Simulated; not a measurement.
Input:

SiO₂:
```xyz
12
Lattice="5.0281 0.0000 0.0000 0.0000 5.0281 0.0000 0.0000 0.0000 7.0097" Properties=species:S:1:pos:R:3 pbc="T T T"
Si     3.5293     3.5293     3.5048
Si     4.0128     1.0153     5.2573
Si     1.4988     1.4988     0.0000
Si     1.0153     4.0128     1.7524
O      4.5154     3.8235     2.2546
O      3.7186     2.0014     4.0070
O      0.5126     1.2046     5.7594
O      1.3094     3.0267     0.5022
O      2.0014     3.7186     3.0026
O      1.2046     0.5126     1.2502
O      3.0267     1.3094     6.5075
O      3.8235     4.5154     4.7551
```

This is the PBEsol-relaxed structure.

Problem. All from PBEsol (plane waves, PAW), unless another level is named. Predict the hole effective mass.

Solution. 1.6, 1.9, 1.9 mₑ (principal values).

Problem. Predict the electron effective mass.

Solution. 0.54 mₑ (isotropic).

Problem. Next, the weight of the valence-edge state by species (Voronoi cells)?

Solution. O 98 %, Si 2 %.

Problem. And the weight of the conduction-edge state by species (Voronoi cells)?

Solution. O 79 %, Si 21 %.

Problem. Give the valence-band maximum.

Solution. at Γ.

Space group P4_12_12. The cell was relaxed with PBEsol under the symmetry of its start.

Potentials: the earlier of the program's two PAW sets. The files were generated under PBE; for other functionals the program regenerates the frozen cores, and for LDA and PBEsol the local potential too.

Edges and masses are those of Kohn–Sham bands, whose gap is no quasiparticle gap.
